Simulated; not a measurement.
AgI:
```
CELL_PARAMETERS angstrom
      0.00000     3.22502     3.22502
      3.22502     0.00000     3.22502
      3.22502     3.22502     0.00000
ATOMIC_POSITIONS crystal
  Ag 0.00000 0.00000 0.00000
  I  0.25000 0.25000 0.25000
```

Cartesian axes are those of the cell as given.

### Question
Give the high-frequency dielectric tensor and the Born effective charge tensors of the independent atoms from DFPT, PBEsol (plane waves, PAW).

### Answer

ε∞:
```
5.58  0.00  0.00
0.00  5.58  0.00
0.00  0.00  5.58
```
Z* of atom 1 (Ag), rows: field, columns: displacement, in e:
```
1.21  0.00  0.00
0.00  1.21  0.00
0.00  0.00  1.21
```
Z* of atom 2 (I), rows: field, columns: displacement, in e:
```
-1.21   0.00   0.00
 0.00  -1.21   0.00
 0.00   0.00  -1.21
```

Space group F-43m (zinc blende). The PBEsol relaxation kept the symmetry of its start. No spin polarisation was allowed. Scalar-relativistic: spin–orbit coupling is off unless named, which matters more the heavier the elements.

Potentials: the earlier of the program's two PAW sets. The files were generated under PBE; for other functionals the program regenerates the frozen cores, and for LDA and PBEsol the local potential too.
